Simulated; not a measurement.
Consider the following.

H4IN:
```xyz
6
Lattice="-2.6222 3.6083 2.4959 2.6222 -3.6083 2.4959 2.6222 3.6083 -2.4959" Properties=species:S:1:pos:R:3 pbc="T T T"
H     -1.7842     3.6083     1.8492
H      1.7842     3.6083     1.8492
H      0.0000     0.8446     0.5326
H      0.0000     6.3720     0.5326
I      0.0000     3.6083     0.0262
N      0.0000     0.0000     4.9490
```

This is the r²SCAN+D4-relaxed structure. x, y and z are the axes in which the lattice vectors are written.

**Question.** All from the unnamed program at the r²SCAN+D4 level (PAW), unless another level is named. Estimate the Bader charges.

**Answer.** H +0.47, I -0.75, N -1.15 e.

**Question.** What about the electronic dielectric constant ε∞ (DFPT)?

**Answer.** 2.84 (xx), 2.83 (yy), 2.80 (zz).

**Question.** Give the Born charges (a third of the trace).

**Answer.** H +0.46 to +0.57, I -1.16, N -0.91 e.

Space group Imm2. The first step of the workflow began from a Materials Project structure, measured or hypothetical; the Crystallography Open Database copy checked does not list it. Its standing as an ambient phase is unchecked. The r²SCAN+D4 relaxation kept the symmetry of its start. At this level the phase is dynamically unstable (imaginary phonons). Spin–orbit coupling is left out wherever it is not named.

Potentials: the later of the program's two PAW sets.
